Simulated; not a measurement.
Ru (fcc (Cu type), Fm-3m) is relaxed with DFT-PBEsol with PAW potentials. What lattice parameters of the conventional cell result?

a = 3.768 Å.

The workflow started from an entry of the Crystallography Open Database (COD), which files this formula under 2 space groups. It is not the phase usual at ambient conditions (space group No. 194). Symmetry was held in the PBEsol relaxation; its stability against distortions is not shown here. No spin polarisation was allowed.

Potentials: the later of the program's two PAW sets.
